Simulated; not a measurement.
## BP: a jump of C

All numbers below come from DFT PBE, scalar-relativistic, plane waves, PAW. Run with 420 eV cutoff, 2×2×2 k-mesh, shifted by half a step, Gaussian smearing of 0.02 eV, no spin polarisation.

In a supercell of 32 host sites, interstitial C hops to an equivalent place, moving 1.34 Å between the relaxed ends. Climbing-image nudged elastic band at fixed cell with images 0 (start) to 6 (end), the path measured over all atoms, converged to 0.05 eV/Å; the order of the saddle wasn't checked, and the small cell leaves errors of about a tenth of an eV.

Command:

```bash
dft run input.yaml --threads 4 --pin off --max-ram 10240MiB --backend cpu --events-out ev --progress --plain --runs-dir out
```

Input:

```yaml
crystal:
  lattice:
    - [4.5481927936, 4.5481927936, -4.5481927936]
    - [-4.5481927936, -4.5481927936, -4.5481927936]
    - [-4.5481927936, 4.5481927936, 4.5481927936]
  atoms:
    - { symbol: B, position: [0.2361582866, 0.4703439211, 0.2203519947] }
    - { symbol: B, position: [0.5074030628, 0.2504938753, 0.2527675135] }
    - { symbol: B, position: [0.7459519116, 0.0062703694, 0.246406329] }
    - { symbol: B, position: [0.7459416883, 0.4964017569, 0.7562671057] }
    - { symbol: B, position: [0.0003480203, 0.5147476806, 0.5350686176] }
    - { symbol: B, position: [0.2530079554, 0.2578490872, 0.4992313141] }
    - { symbol: B, position: [0.4923104591, -0.0055735499, 0.4924982682] }
    - { symbol: B, position: [0.7416607574, 0.7500060051, 0.500006834] }
    - { symbol: B, position: [0.0003322193, 0.7850658174, 0.2646932028] }
    - { symbol: B, position: [0.5073976149, 0.5027833846, 0.0005028682] }
    - { symbol: B, position: [0.7671185285, 0.2332049505, -0.0168061945] }
    - { symbol: B, position: [0.0001098674, 0.2468274738, 0.7403549555] }
    - { symbol: B, position: [0.2584990154, 1.0083739484, 0.7583739629] }
    - { symbol: B, position: [0.4923154471, 0.7424973472, 0.7444134036] }
    - { symbol: B, position: [0.0001145324, -0.0096183936, -0.0031755541] }
    - { symbol: B, position: [0.2530096048, 0.749228557, 0.007856049] }
    - { symbol: P, position: [0.2541315479, 0.4939907658, -0.0104383526] }
    - { symbol: P, position: [0.521830307, 0.2598497795, 0.0098395635] }
    - { symbol: P, position: [0.7457631933, -0.0156548949, -0.0103626692] }
    - { symbol: P, position: [0.7432245468, 0.5028971984, 0.5113761467] }
    - { symbol: P, position: [-0.027365305, 0.5641055697, 0.3140792193] }
    - { symbol: P, position: [0.2541453039, 0.2395567893, 0.2439923647] }
    - { symbol: P, position: [0.4992496162, 0.0004145128, 0.249993166] }
    - { symbol: P, position: [0.7432462612, 0.7613799405, 0.2529011944] }
    - { symbol: P, position: [-0.0001147697, 0.7443266782, 0.0038399006] }
    - { symbol: P, position: [0.4992442366, 0.4999939949, 0.7504168984] }
    - { symbol: P, position: [0.7457608419, 0.2396406949, 0.7343352999] }
    - { symbol: P, position: [-0.0001098674, 0.2538772215, 0.4943119351] }
    - { symbol: P, position: [0.2563068798, 0.0155400136, 0.509630264] }
    - { symbol: P, position: [0.4802631011, 0.7382849399, 0.488274691] }
    - { symbol: P, position: [0.0001263523, -0.0003798411, 0.7496152403] }
    - { symbol: P, position: [0.2563382911, 0.7596513451, 0.7655660157] }
    - { symbol: C, position: [0.0019597376, 0.3964604824, 0.1464727364] }
basis:
  ecutwfc: 420
  xc_grid: 2
kpoints:
  mp_grid: { grid: [2, 2, 2], shift: [0.5, 0.5, 0.5] }
hamiltonian:
  xc: pbe
scf:
  occupations: { method: gaussian, width: 0.02 }
output:
  forces: true
neb:
  images: 5
  f_tol: 0.05
  max_iterations: 70
  order_check: false
  final_atoms:
    - { symbol: B, position: [0.2668061945, 0.533924723, 0.250011145] }
    - { symbol: B, position: [0.4916260371, 0.2501250525, 0.2499999855] }
    - { symbol: B, position: [0.749993166, -0.0083460765, 0.2499991711] }
    - { symbol: B, position: [0.7507686859, 0.5037766413, 0.7586177731] }
    - { symbol: B, position: [-0.0146932028, 0.4856390165, 0.5203726146] }
    - { symbol: B, position: [0.2494971318, 0.2568947467, 0.5022805164] }
    - { symbol: B, position: [0.5096450445, 0.0097549119, 0.5064725183] }
    - { symbol: B, position: [0.7575017318, 0.7498121909, 0.5019281819] }
    - { symbol: B, position: [0.0296480053, 0.7658062918, 0.2499919263] }
    - { symbol: B, position: [0.5055865964, 0.4979020435, -0.0019160564] }
    - { symbol: B, position: [0.7149313824, 0.2152794027, -0.020320937] }
    - { symbol: B, position: [0.003593671, 0.2495455825, 0.7598640404] }
    - { symbol: B, position: [0.242143951, 0.9951535558, 0.741372508] }
    - { symbol: B, position: [0.4937328943, 0.7396745826, 0.7401346511] }
    - { symbol: B, position: [-0.0027675135, 0.0046355493, -0.0022736382] }
    - { symbol: B, position: [0.2531755541, 0.7532900865, -0.0064428395] }
    - { symbol: P, position: [0.2603626692, 0.5061258625, -0.0052922258] }
    - { symbol: P, position: [0.4844339843, 0.2407722755, -0.0059146705] }
    - { symbol: P, position: [0.7386238533, -0.0181515999, -0.0084789483] }
    - { symbol: P, position: [0.740369736, 0.4966766158, 0.5059097496] }
    - { symbol: P, position: [-0.0640792193, 0.4085554757, 0.2500263504] }
    - { symbol: P, position: [0.2401604365, 0.2619907435, 0.250010216] }
    - { symbol: P, position: [0.5003847597, 0.000511112, 0.2500049186] }
    - { symbol: P, position: [0.761725309, 0.7419884101, 0.250010249] }
    - { symbol: P, position: [0.0060076353, 0.7601529392, -0.0044355754] }
    - { symbol: P, position: [0.4995831016, 0.4988273382, 0.7495770965] }
    - { symbol: P, position: [0.7556880649, 0.2555781975, 0.7595652864] }
    - { symbol: P, position: [-0.0029011944, 0.2403450668, 0.5084787461] }
    - { symbol: P, position: [0.2604383526, 0.0145699005, 0.5044291184] }
    - { symbol: P, position: [0.5156647001, 0.761425542, 0.505305395] }
    - { symbol: P, position: [6.834e-06, -0.0007435498, 0.7504213467] }
    - { symbol: P, position: [0.2461600994, 0.7460453297, 0.7404867776] }
    - { symbol: C, position: [0.1035272636, 0.6054870012, 0.249987746] }
```

Course of the band:

```tsv
iteration	largest band force (eV/Å)	climbing image	energies over image 0 (eV)
1	47.307	none	0.000 1.988 7.570 11.415 7.465 1.921 0.000
2	13.007	none	0.000 0.855 2.400 2.998 2.353 0.749 0.000
3	6.586	none	0.000 0.458 1.319 1.610 1.158 0.199 0.000
4	2.198	none	0.000 0.423 0.931 0.971 0.705 0.085 0.000
5	0.713	none	0.000 0.414 0.865 0.868 0.671 0.065 0.000
6	0.252	2	0.000 0.426 0.847 0.841 0.671 0.068 0.000
7	0.205	2	0.000 0.465 0.848 0.843 0.653 0.061 0.000
8	0.118	2	0.000 0.467 0.846 0.843 0.647 0.057 0.000
9	0.078	2	0.000 0.471 0.845 0.842 0.644 0.057 0.000
10	0.024	2	0.000 0.473 0.845 0.842 0.639 0.056 0.000
```

Final band:

| image | path (Å) | E − E(0) (eV) | C x (Å) | C y (Å) | C z (Å) | force on C (eV/Å) |
| --- | --- | --- | --- | --- | --- | --- |
| 0 | 0.00 | 0.000 | -2.460 | -1.128 | -1.146 | 0.02 |
| 1 | 0.49 | 0.473 | -2.446 | -1.199 | -1.474 | 1.07 |
| 2 | 0.98 | 0.845 | -2.529 | -1.171 | -1.809 | 0.02 |
| 3 | 1.43 | 0.842 | -2.695 | -1.128 | -2.005 | 0.07 |
| 4 | 1.88 | 0.639 | -2.977 | -1.202 | -2.092 | 0.85 |
| 5 | 2.33 | 0.056 | -3.299 | -1.143 | -2.100 | 0.54 |
| 6 | 2.78 | 0.000 | -3.420 | -1.146 | -2.088 | 0.02 |

Barrier 0.85 eV. It took 5.2 min on 4 threads of Arm Neoverse V2, with other jobs on the host, peak memory 1.8 GiB.